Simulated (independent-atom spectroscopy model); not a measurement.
# X-ray reflectivity of Si₃N₄ / Si

Model calculation of the specular X-ray reflectivity by Parratt recursion with Névot-Croce roughness and Henke factors; no beam divergence or background; θ is the grazing angle of incidence, not 2θ. Photon energy 17479.3 eV; layers from the top.

```
layer  density (g/cm³)  thickness (nm)  roughness of its top (nm)
Si₃N₄             2.97            11.3                       0.58
   Si             2.33       substrate                       0.11
```

(θ (°), log₁₀ R): (0.090, 0.00), (0.130, -0.71), (0.170, -1.56), (0.210, -2.41), (0.250, -2.52), (0.290, -2.64), (0.330, -3.05), (0.370, -3.63), (0.410, -3.66), (0.450, -3.61), (0.490, -3.85), (0.530, -4.42), (0.570, -4.66), (0.610, -4.41), (0.650, -4.49), (0.690, -4.95), (0.730, -5.72), (0.770, -5.24), (0.810, -5.09), (0.850, -5.38), (0.890, -6.36), (0.930, -6.27), (0.970, -5.73), (1.010, -5.79), (1.050, -6.36), (1.090, -7.55), (1.130, -6.41), (1.170, -6.24), (1.210, -6.50), (1.250, -7.11), (1.290, -6.97), (1.330, -6.70), (1.370, -6.76), (1.410, -7.04), (1.450, -7.21), (1.490, -7.08), (1.530, -7.04), (1.570, -7.17), (1.610, -7.32), (1.650, -7.33), (1.690, -7.31), (1.730, -7.36), (1.770, -7.45), (1.810, -7.51), (1.850, -7.53), (1.890, -7.56), (1.930, -7.62), (1.970, -7.67), (2.010, -7.71), (2.050, -7.75), (2.090, -7.79), (2.130, -7.83), (2.170, -7.88), (2.210, -7.91), (2.250, -7.95), (2.290, -7.99), (2.330, -8.03), (2.370, -8.07), (2.410, -8.11), (2.450, -8.15)

The reflectivity stays below one half from 0.13° on. Away from its ends the grid shows 7 minima deeper than 0.02 in log₁₀ R, and log₁₀ R is -8.1 at 2.45°.
